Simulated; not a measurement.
A plane-wave DFT run (scalar-relativistic PAW potentials unless the input names others): input and command.

```yaml
crystal:
  lattice:
    - [3.37142832, 0.06672, 0.06672]
    - [0.06672, 3.37142832, -0.06672]
    - [0.06672, -0.06672, 3.37142832]
  atoms:
    - { symbol: Zr, position: [0.5, 0.5, 0.5] }
    - { symbol: Zn, position: [0.0, 0.0, 0.0] }
basis:
  ecutwfc: 420
kpoints:
  mp_grid: { grid: [12, 12, 12] }
hamiltonian:
  xc: pbesol
scf:
  occupations: { method: gaussian, width: 0.1 }
  NELM: 60
  max_iter: 50
output:
  forces: true
  eigenvalues: true
  stress: true
```

```bash
dft run input.yaml --threads 1 --pin off --max-ram 1331MiB --backend cpu --events-out ev --progress --plain --runs-dir out
```

Question: What will the program do with this input?

Answer: The program refuses it, because of a keyword of another program (scf.NELM: not typed → 60). Without that key it is accepted.

Abridged log:
```
Error: YAML parse error: error: line 17 column 3: unknown field `NELM`, expected one of max_iter, algorithm, n_extra_bands, self_checks, convergence, lower_state_search, omitted_lower_state_checks, lower_solution_reach, mixing, occupations, eigensolver, initial_density, exx
  --> <input>:17:3
   |
15 | scf:
16 |   occupations: { method: gaussian, width: 0.1 }
17 |   NELM: 60
   |   ^ unknown field `NELM`, expected one of max_iter, algorithm, n_extra_bands, self_checks, convergence, lower_state_search, omitted_lower_state_checks, lower_solution_reach, mixing, occupations, eigensolver, initial_density, exx
18 |   max_iter: 50
19 | output:
   |
```